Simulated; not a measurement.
A run. Input:

Input:
```yaml
crystal:
  lattice:
    - [0.0, 2.5346213554, 2.5346213554]
    - [2.5346213554, 0.0, 2.5346213554]
    - [2.5346213554, 2.5346213554, 0.0]
  atoms:
    - { symbol: Yb, position: [0.0, 0.0, 0.0] }
kpoints:
  mp_grid: { grid: [14, 14, 14] }
basis: { xc_grid: 2 }
hamiltonian:
  xc: pbesol
  pseudopotentials: { paw: { folder: ./paw }, kind: paw }
scf:
  occupations: { method: gaussian, width: 0.1 }
relax:
  f_tol: 0.01
  max_steps: 60
  cell: { stress_tol: 0.008 }
output: { eigenvalues: true }
```

Output (shortened):

```
Pseudopotential: Yb, paw, valence charge 24
Functional definition: PBEsol
Crystal: 1 atoms, lattice volume = 32.566 Å³
Basis set: ecut = 420 eV, 609 PW (Γ), exchange–correlation on 48×48×48 points (8 copies of the dense FFT grid, shifted against one another)
Bands: 16, of which v1, the nominal top of the filled ones, is band 12 counted from 1 (11 counted from 0)
Symmetry: 48 space group operations
Space group: Fm-3m (ITA 225), of the structure as read, at distance tolerance 3.2e-5 Å
k-points: 104 of 2744
SCF iter   1: F=—  HF=-13676.826538 eV  |F-HF|=—  |Δ(HF+E_count)|=         —  Δρ=4.40e-2  dr2=4.31e-1  ethr=3.10e-3  ⟨swp⟩=6.0  Hψ=9580  notcnv=0
preconditioner: auto → Kerker (q_TF=auto, 2.593 Å⁻¹)
SCF iter   2: F=—  HF=-13676.786213 eV  |F-HF|=—  |Δ(HF+E_count)|=   4.03e-2  Δρ=5.08e-3  dr2=8.48e-3  ethr=1.80e-3  ⟨swp⟩=2.9  Hψ=3928  notcnv=0
SCF iter   3: F=—  HF=-13676.788457 eV  |F-HF|=—  |Δ(HF+E_count)|=   2.24e-3  Δρ=6.21e-3  dr2=1.07e-2  ethr=3.53e-5  ⟨swp⟩=2.9  Hψ=3101  notcnv=0
SCF iter   4: F=—  HF=-13676.785402 eV  |F-HF|=—  |Δ(HF+E_count)|=   3.05e-3  Δρ=2.02e-3  dr2=1.54e-3  ethr=3.53e-5  ⟨swp⟩=2.0  Hψ=2971  notcnv=0
SCF iter   5: F=—  HF=-13676.785405 eV  |F-HF|=—  |Δ(HF+E_count)|=   3.58e-6  Δρ=9.50e-4  dr2=3.96e-4  ethr=6.42e-6  ⟨swp⟩=2.0  Hψ=2473  notcnv=0
SCF iter   6: F=—  HF=-13676.785393 eV  |F-HF|=—  |Δ(HF+E_count)|=   1.28e-5  Δρ=4.45e-4  dr2=8.13e-5  ethr=1.65e-6  ⟨swp⟩=2.6  Hψ=2752  notcnv=0
SCF iter   7: F=—  HF=-13676.785382 eV  |F-HF|=—  |Δ(HF+E_count)|=   1.11e-5  Δρ=1.62e-4  dr2=5.63e-6  ethr=3.39e-7  ⟨swp⟩=2.4  Hψ=2844  notcnv=0
SCF iter   8: F=—  HF=-13676.785381 eV  |F-HF|=—  |Δ(HF+E_count)|=   5.45e-7  Δρ=6.22e-5  dr2=1.03e-6  ethr=2.34e-8  ⟨swp⟩=2.3  Hψ=2806  notcnv=0
SCF iter   9: F=-13676.785381 eV  HF=-13676.785381 eV  |F-HF|=5.97e-8  |Δ(HF+E_count)|=   7.81e-8  Δρ=1.57e-5  dr2=6.81e-8  ethr=4.17e-10  ⟨swp⟩=7.4  Hψ=10577  notcnv=0
SCF 1 converged in 9 iterations: F = -13676.785381 eV  dr2 = 6.81e-8
relax step   1: F+E_penalty+E_count = -13676.78538089 eV  Δ(F+E_penalty+E_count) = +0.000e0 eV  max|allowed force component| = 0.000e0 eV/Å  Δτ_max = 0.0000 Å  P = -0.026 GPa  Ω = 32.566 Å³  (9 SCF iters, dr2 threshold 1.00e-7 eV, accepted)
Crystal: 1 atoms, lattice volume = 32.547 Å³
iter 1 solved again at ethr=5.98e-8 eV; its pass at ethr=3.10e-3 eV (dr2=1.44e-5 eV) is discarded
SCF iter   1: F=—  HF=-13676.785391 eV  |F-HF|=—  |Δ(HF+E_count)|=         —  Δρ=1.96e-4  dr2=8.79e-6  ethr=5.98e-8  ⟨swp⟩=2.2  Hψ=10069  notcnv=0
preconditioner: auto → Kerker (q_TF=auto, 2.593 Å⁻¹)
SCF iter   2: F=—  HF=-13676.785391 eV  |F-HF|=—  |Δ(HF+E_count)|=   9.29e-8  Δρ=8.88e-5  dr2=1.90e-6  ethr=3.66e-8  ⟨swp⟩=1.0  Hψ=1670  notcnv=0
SCF iter   3: F=—  HF=-13676.785390 eV  |F-HF|=—  |Δ(HF+E_count)|=   6.10e-7  Δρ=9.37e-6  dr2=3.90e-8  ethr=7.92e-9  ⟨swp⟩=1.8  Hψ=2239  notcnv=0
SCF iter   4: F=—  HF=-13676.785390 eV  |F-HF|=—  |Δ(HF+E_count)|=   1.15e-8  Δρ=3.98e-6  dr2=6.72e-9  ethr=1.62e-10  ⟨swp⟩=2.3  Hψ=3093  notcnv=0
iter 5 did not close the SCF: its close was put off for the readings that it lacked (scf_convergence_deferred on its scf_iter line)
SCF iter   5: F=-13676.785390 eV  HF=-13676.785390 eV  |F-HF|=4.42e-10  |Δ(HF+E_count)|=  6.58e-10  Δρ=2.13e-6  dr2=9.34e-10  ethr=2.80e-11  ⟨swp⟩=2.1  Hψ=2924  notcnv=0
SCF iter   6: F=-13676.785390 eV  HF=-13676.785390 eV  |F-HF|=1.11e-10  |Δ(HF+E_count)|=  9.09e-11  Δρ=4.19e-7  dr2=9.90e-11  ethr=3.89e-12  ⟨swp⟩=4.5  Hψ=7520  notcnv=0
SCF 2 converged in 6 iterations: F = -13676.785390 eV  dr2 = 9.90e-11
relax step   2: F+E_penalty+E_count = -13676.78539017 eV  Δ(F+E_penalty+E_count) = -9.279e-6 eV  max|allowed force component| = 0.000e0 eV/Å  Δτ_max = 0.0000 Å  P = -0.012 GPa  Ω = 32.547 Å³  energy of the carried Pulay correction = +6.975e-6 eV  (6 SCF …
Crystal: 1 atoms, lattice volume = 32.530 Å³
iter 1 solved again at ethr=3.83e-8 eV; its pass at ethr=3.10e-3 eV (dr2=9.18e-6 eV) is discarded
SCF iter   1: F=—  HF=-13676.785397 eV  |F-HF|=—  |Δ(HF+E_count)|=         —  Δρ=1.55e-4  dr2=5.40e-6  ethr=3.83e-8  ⟨swp⟩=2.3  Hψ=10170  notcnv=0
preconditioner: auto → Kerker (q_TF=auto, 2.593 Å⁻¹)
SCF iter   2: F=—  HF=-13676.785397 eV  |F-HF|=—  |Δ(HF+E_count)|=   2.72e-7  Δρ=6.92e-5  dr2=1.13e-6  ethr=2.25e-8  ⟨swp⟩=1.0  Hψ=1671  notcnv=0
SCF iter   3: F=—  HF=-13676.785397 eV  |F-HF|=—  |Δ(HF+E_count)|=   3.18e-7  Δρ=7.31e-6  dr2=2.19e-8  ethr=4.73e-9  ⟨swp⟩=1.8  Hψ=2278  notcnv=0
SCF iter   4: F=—  HF=-13676.785397 eV  |F-HF|=—  |Δ(HF+E_count)|=   7.80e-9  Δρ=3.30e-6  dr2=4.36e-9  ethr=9.11e-11  ⟨swp⟩=2.5  Hψ=3202  notcnv=0
iter 5 did not close the SCF: its close was put off for the readings that it lacked (scf_convergence_deferred on its scf_iter line)
SCF iter   5: F=-13676.785397 eV  HF=-13676.785397 eV  |F-HF|=4.73e-11  |Δ(HF+E_count)|=  5.24e-10  Δρ=1.37e-6  dr2=3.34e-10  ethr=1.82e-11  ⟨swp⟩=2.1  Hψ=2900  notcnv=0
SCF iter   6: F=-13676.785397 eV  HF=-13676.785397 eV  |F-HF|=2.55e-11  |Δ(HF+E_count)|=  7.28e-12  Δρ=2.59e-7  dr2=4.07e-11  ethr=1.39e-12  ⟨swp⟩=4.8  Hψ=7941  notcnv=0
SCF 3 converged in 6 iterations: F = -13676.785397 eV  dr2 = 4.07e-11
relax step   3: F+E_penalty+E_count = -13676.78539681 eV  Δ(F+E_penalty+E_count) = -6.639e-6 eV  max|allowed force component| = 0.000e0 eV/Å  Δτ_max = 0.0000 Å  P = -0.001 GPa  Ω = 32.530 Å³  energy of the carried Pulay correction = +1.293e-5 eV  (6 SCF …
Crystal: 1 atoms, lattice volume = 32.530 Å³
iter 1 solved again at ethr=1.46e-8 eV; its pass at ethr=3.10e-3 eV (dr2=3.51e-6 eV) is discarded
SCF iter   1: F=—  HF=-13676.785387 eV  |F-HF|=—  |Δ(HF+E_count)|=         —  Δρ=9.27e-7  dr2=3.62e-11  ethr=1.46e-8  ⟨swp⟩=6.5  Hψ=18507  notcnv=0
preconditioner: auto → Kerker (q_TF=auto, 2.593 Å⁻¹)
SCF iter   2: F=—  HF=-13676.785387 eV  |F-HF|=—  |Δ(HF+E_count)|=   5.00e-7  Δρ=1.51e-6  dr2=4.81e-10  ethr=1.51e-13 (applied; sched 1.00e-12)  ⟨swp⟩=5.5  Hψ=6591  notcnv=0
SCF iter   3: F=—  HF=-13676.785387 eV  |F-HF|=—  |Δ(HF+E_count)|=  6.37e-11  Δρ=7.88e-7  dr2=1.86e-10  ethr=1.00e-12  ⟨swp⟩=2.0  Hψ=1792  notcnv=0
SCF iter   4: F=—  HF=-13676.785387 eV  |F-HF|=—  |Δ(HF+E_count)|=  2.55e-11  Δρ=2.44e-7  dr2=2.01e-11  ethr=7.74e-13 (applied; sched 1.00e-12)  ⟨swp⟩=2.0  Hψ=2465  notcnv=0
SCF iter   5: F=—  HF=-13676.785387 eV  |F-HF|=—  |Δ(HF+E_count)|=    0.00e0  Δρ=1.47e-7  dr2=3.74e-12  ethr=8.36e-14 (applied; sched 1.00e-12)  ⟨swp⟩=2.7  Hψ=2817  notcnv=0
SCF iter   6: F=-13676.785387 eV  HF=-13676.785387 eV  |F-HF|=3.64e-12  |Δ(HF+E_count)|=    0.00e0  Δρ=1.61e-8  dr2=1.28e-13  ethr=1.00e-12  ⟨swp⟩=6.5  Hψ=10634  notcnv=0
SCF 4 converged in 6 iterations: F = -13676.785387 eV  dr2 = 1.28e-13
relax step   4: F+E_penalty+E_count = -13676.78538720 eV  Δ(F+E_penalty+E_count) = +9.612e-6 eV  max|allowed force component| = 0.000e0 eV/Å  Δτ_max = 0.0000 Å  P = -0.001 GPa  Ω = 32.530 Å³  stress off target by 1.27e-3 GPa  SCF on the basis re-selected at …
basis re-selected at this cell: Δ(F+E_penalty+E_count) = +9.612e-6 eV, ΔP =  0.000 GPa vs the last step
SCF converged after 6 iterations
Free energy (F): -13676.785387 eV
Harris-Foulkes:  -13676.785387 eV  (|F-HF|=3.64e-12)
Internal energy: -13676.779998 eV  (E = F + TS)
E sigma→0 (E₀):  -13676.782693 eV
Entropy (-TS):   -0.005389 eV (-5.389 meV/atom)
Fermi energy:    11.585363 eV
--- Per-component energies (eV) ---
  E_band       = 22.301380
  E_kinetic    = 344.502287
  E_local      = -6466.031488  (includes V_loc(G=0)·N_el)
  E_nonlocal   = 958.408833
  E_hartree    = 2801.132298
  E_xc         = -159.369573
  E_vxc        = -186.227428  (∫ρ·V_xc dr)
  E_paw        = -7404.318090  (= ΣΔE_a)
  E_vpaw       = -230.615434  (= ΣTr[D̂ρ^β])
  E_aug_tail   = 0.000008  (compensation charges beyond the density's cutoff)
  E_ewald      = -3752.231490
  E_core_change = 1.127218  (= ΣΔE_core)
  E_smearing   = -0.005389  (= −TS)
  E_closure    = 0.000000  (closes the sum)
  Σ components = -13676.785387   (vs F -13676.785387, Δ=0.00e0)
  [band-id]    e_kinetic+e_local+e_nonlocal+2·e_hartree+e_vxc+e_vpaw+e_augmentation_tail = 22.301374   (vs E_band 22.301380, Δ=-6.48e-6)
--- Forces (eV/Å), atoms counted from 1 ---
  atom   1  Yb     0.00000000     0.00000000     0.00000000
  max |Σ_I F_I| component: 0.0 eV/Å
--- Stress (GPa, compression-positive) ---
       -0.001275       0.000000       0.000000
        0.000000      -0.001275       0.000000
        0.000000       0.000000      -0.001275
  P = ⅓ Tr σ = -0.0013 GPa (-0.013 kbar)
--- Band table (eV; the first three rows and the last of 104) ---
  k-point 0: bands = ["-39.9858", "-12.0981", "-12.0981", "-12.0981", "6.1858", "11.0470", "11.1663", "11.1663", "11.1663", "11.2883", "11.2883", "11.2883", "14.5267", "14.5267", "14.5267", "16.8938"]
  k-point 1: bands = ["-39.9845", "-12.1231", "-12.1013", "-12.1013", "6.3182", "11.0481", "11.1636", "11.1696", "11.1696", "11.2798", "11.2798", "11.2885", "14.3545", "14.5965", "14.5965", "16.8077"]
  k-point 2: bands = ["-39.9808", "-12.1923", "-12.1103", "-12.1103", "6.7022", "11.0518", "11.1561", "11.1792", "11.1792", "11.2584", "11.2584", "11.2891", "13.9294", "14.7541", "14.7541", "16.6511"]
  k-point 103: bands = ["-39.9505", "-12.4413", "-12.3797", "-12.2761", "11.0048", "11.1283", "11.1658", "11.1679", "11.1899", "11.2008", "11.2323", "11.5009", "12.2313", "12.6913", "14.8925", "19.1798"]
--- Relaxed structure (3 steps of the walk, 3 accepted, 1 SCFs on fresh bases) ---
  F+E_penalty+E_count = -13676.78538720 eV   max|allowed force component| = 0.000e0 eV/Å   (the final SCF, on the basis selected at the relaxed cell)
  cell:  # Å, volume = 32.5299 Å³
    - [0.0, 2.533675217239311, 2.533675217239311]
    - [2.533675217239311, 0.0, 2.533675217239311]
    - [2.533675217239311, 2.533675217239311, 0.0]
  atoms:
    - { symbol: Yb, position: [0.0, 0.0, 0.0] }
```

Cost: roughly 13 core-seconds on shared cores.

The PBEsol relaxation kept the symmetry of its start. The run is not spin-polarised. The 4f shell is in the valence. No Hubbard U is applied. Scalar-relativistic: spin–orbit coupling is off unless named, which matters more the heavier the elements.

Potentials: the earlier of the program's two PAW sets. The files were generated under PBE; for other functionals the program regenerates the frozen cores, and for LDA and PBEsol the local potential too.

The program is a plane-wave DFT code.
